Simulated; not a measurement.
**Calculated with an electronic-structure code: KSnF6, settings compared**

Launch command:

```bash
dft run input.yaml --threads 1 --pin off --max-ram 2560MiB --backend cpu --events-out ev --progress --plain --runs-dir out
```

input.yaml:

```yaml
crystal:
  lattice:
    - [3.80716, 2.198066, 2.476818]
    - [-3.80716, 2.198066, 2.476818]
    - [0.0, -4.396132, 2.476818]
  atoms:
    - { symbol: K, position: [0.5, 0.5001, 0.5] }
    - { symbol: Sn, position: [0.0, 0.0, 0.0] }
    - { symbol: F, position: [0.2787, 0.2787, 0.9493] }
    - { symbol: F, position: [0.9493, 0.2787, 0.2787] }
    - { symbol: F, position: [0.2787, 0.9493, 0.2787] }
    - { symbol: F, position: [0.0507, 0.7213, 0.7213] }
    - { symbol: F, position: [0.7213, 0.7213, 0.0507] }
    - { symbol: F, position: [0.7213, 0.0507, 0.7213] }
  symmetry: { tolerance: 0.0003 }
kpoints:
  mp_grid: { grid: [4, 4, 4], shift: [0, 0, 0] }
magnetization:
  spin_polarized: false
scf:
  occupations: { method: fermi_dirac }
hamiltonian:
  pseudopotentials: { kind: paw }
  xc: r2scan
basis:
  ecutwfc: 500
output:
  forces: true
  stress: true
  eigenvalues: true
relax:
  max_steps: 40
  cell: {}
```

Origin of the cell: a known structure type with other elements, at an estimated volume, so it need not be a known compound.

The smearing width isn't typed, so it takes its default of 0.1 eV.

Output of this run (shortened):

```
SCF iter   1: F=—  HF=-12440.957431 eV  Δρ=1.09e-2  dr2=8.33e-2  dr2_τ=2.09e-1  defer=11
SCF iter   2: F=—  HF=-12441.047130 eV  Δρ=4.03e-3  dr2=6.59e-3  dr2_τ=2.00e-3  defer=43
SCF iter   3: F=—  HF=-12441.048650 eV  Δρ=1.01e-3  dr2=8.46e-4  dr2_τ=6.25e-5  defer=43
SCF iter   4: F=—  HF=-12441.048577 eV  Δρ=2.37e-4  dr2=5.26e-5  dr2_τ=4.80e-6  defer=43
SCF iter   5: F=—  HF=-12441.048587 eV  Δρ=4.20e-5  dr2=1.32e-6  dr2_τ=1.99e-7  defer=43
SCF iter   6: F=-12441.048588 eV  HF=-12441.048588 eV  Δρ=8.85e-6  dr2=6.65e-8  dr2_τ=9.65e-9
relax step   1: F+E_penalty+E_count = -12441.048588 eV  Δ(F+E_penalty+E_count) = +0.000e0 eV  max|allowed force component| = 1.487e0 eV/Å  Δτ_max = 0.0000 Å  P = +6.737 GPa  Ω = 124.362 Å³  ( […]
relax step   2: F+E_penalty+E_count = -12441.481065 eV  Δ(F+E_penalty+E_count) = -4.325e-1 eV  max|allowed force component| = 2.331e-1 eV/Å  Δτ_max = 0.1339 Å  P = +1.480 GPa  Ω = 119.712 Å³ […]
relax step   3: F+E_penalty+E_count = -12441.503956 eV  Δ(F+E_penalty+E_count) = -2.289e-2 eV  max|allowed force component| = 4.548e-2 eV/Å  Δτ_max = 0.0439 Å  P = +0.254 GPa  Ω = 122.356 Å³ […]
relax step   4: F+E_penalty+E_count = -12441.504498 eV  Δ(F+E_penalty+E_count) = -5.422e-4 eV  max|allowed force component| = 1.750e-3 eV/Å  Δτ_max = 0.0079 Å  P = +0.032 GPa  Ω = 122.657 Å³ […]
relax step   5: F+E_penalty+E_count = -12441.504404 eV  Δ(F+E_penalty+E_count) = +9.382e-5 eV  max|allowed force component| = 2.473e-4 eV/Å  Δτ_max = 0.0013 Å  P = -0.004 GPa  Ω = 122.825 Å³ […]
relax step   6: F+E_penalty+E_count = -12441.502808 eV  Δ(F+E_penalty+E_count) = +1.596e-3 eV  max|allowed force component| = 2.618e-4 eV/Å  Δτ_max = 0.0000 Å  P = -0.004 GPa  Ω = 122.825 Å³  stress off target by 2.02e-2 GPa […]
SCF 6 converged in 5 iterations: F = -12441.502809 eV  dr2 = 3.15e-11
basis re-selected at this cell: Δ(F+E_penalty+E_count) = +1.596e-3 eV, ΔP = +0.000 GPa vs the last step (what re-selecting the basis moved, of the pressure what is left beyond the Pulay corre […]
SCF converged after 5 iterations
Free energy (F): -12441.502809 eV
Harris-Foulkes:  -12441.502809 eV  (|F-HF|=3.64e-12)
Internal energy: -12441.268979 eV  (E = F + TS)
E sigma→0 (E₀):  -12441.385894 eV
Entropy (-TS):   -0.233829 eV (-29.229 meV/atom)
Fermi energy:    -0.157853 eV
--- Per-component energies (eV) ---
  E_band       = -598.794216
  E_kinetic    = 1683.864119
  E_local      = -5611.784729  (includes V_loc(G=0)·N_el)
  E_nonlocal   = 420.815976
  E_hartree    = 2321.468974
  E_xc         = -976.115951
  E_vxc        = -978.910161  (∫ρ·V_xc dr)
  E_paw        = -6178.175514  (= ΣΔE_a)
  E_vpaw       = -825.334286  (= ΣTr[D̂ρ^β])
  E_aug_tail   = 0.006342  (compensation charges beyond the density's cutoff)
  E_vtau       = 69.610113  (kinetic-family band-sum trace: ∫τ·v_τ [+ j·A + Jᵃ·Aᵃ] dr)
  E_ewald      = -4101.698981
  E_core_change = 0.350786  (= ΣΔE_core)
  E_smearing   = -0.233829  (= −TS)
  Σ components = -12441.502809   (vs F -12441.502809, Δ=0.00e0)
--- Forces (eV/Å), atoms counted from 1 ---
  atom   1  K      0.000000     0.000000     0.000000
  atom   2  Sn     0.000000     0.000000    -0.000000
  atom   3  F      0.000000    -0.000262    -0.000030
  atom   4  F      0.000227     0.000131    -0.000030
  atom   5  F     -0.000227     0.000131    -0.000030
  atom   6  F     -0.000227    -0.000131     0.000030
  atom   7  F     -0.000000     0.000262     0.000030
  atom   8  F      0.000227    -0.000131     0.000030
  max |Σ_I F_I| component: 4.04e-18 eV/Å
--- Stress (GPa, compression-positive) ---
        0.004310       0.000000       0.000000
        0.000000       0.004310       0.000000
        0.000000       0.000000      -0.020155
  P = ⅓ Tr σ = -0.0038 GPa (-0.038 kbar)
--- Relaxed structure (5 steps of the walk, 5 accepted, 1 SCFs on fresh bases) ---
  F+E_penalty+E_count = -12441.502808 eV   max|allowed force component| = 2.618e-4 eV/Å   (the final SCF, on the basis selected at the relaxed cell)
  cell:  # Å, volume = 122.8252 Å³
    - [3.730255, 2.153664, 2.548119]
    - [-3.730255, 2.153664, 2.548119]
    - [0.0, -4.307328, 2.548119]
  atoms:
    - { symbol: K, position: [0.5, 0.5, 0.5] }
    - { symbol: Sn, position: [-1.087e-18, 3.911e-17, -1.425e-19] }
    - { symbol: F, position: [0.277928, 0.277928, 0.913937] }
    - { symbol: F, position: [0.913937, 0.277928, 0.277928] }
    - { symbol: F, position: [0.277928, 0.913937, 0.277928] }
    - { symbol: F, position: [0.086063, 0.722072, 0.722072] }
    - { symbol: F, position: [0.722072, 0.722072, 0.086063] }
    - { symbol: F, position: [0.722072, 0.086063, 0.722072] }
```

The same input was run again with these changes:

1. `scf.occupations.method` fermi_dirac → gaussian; `scf.occupations.width` default → 0.01; `basis.xc_grid` default → 3; `hamiltonian.xc` r2scan → pbe
2. `scf.occupations.width` default → 0.15; `scf.convergence.dr2_threshold` default → 1.0e-05; `basis.xc_grid` default → 4
3. `scf.convergence.dr2_threshold` default → 0.0001; `hamiltonian.dispersion` default → d3bjatm; `scf.initial_density.chi_scale` default → 0.0
4. `magnetization` { spin_polarized: false } → default; `crystal.atoms[0].spin` default → 2.0; `scf.max_iter` default → 100; typed moments: K1 2

```tsv
run	end	SCF iterations	volume (Å³/atom)	max force component (eV/Å)	moment (μB)	ΔE(σ→0) (meV/atom)
base	converged	33	15.35	0.000	–	0
1	converged	65	17.05	0.000	–	–
2	converged	25	15.41	0.001	–	-4.12
3	converged	25	15.09	0.001	–	–
4	input refused	0	–	–	–	–
```

Energies are compared only where functional, datasets, charge and starting cell are the same.

Not properties of the system: run 2 (too coarse or loose: `scf.convergence.dr2_threshold` = 1.0e-05), run 3 (too coarse or loose: `scf.convergence.dr2_threshold` = 0.0001).

Caveats of the base run: no moments, though an odd count or open d shells may carry them; the k mesh is coarse if the cell is a metal; the relaxation held the start's symmetry, so the end may be a saddle point.

Run 2: the SCF threshold is loose for forces.
Run 3: the SCF threshold is loose for forces.

The base run ran for 75 s of wall time on 1 CPU thread(s) of a shared host, from the program's own first density.
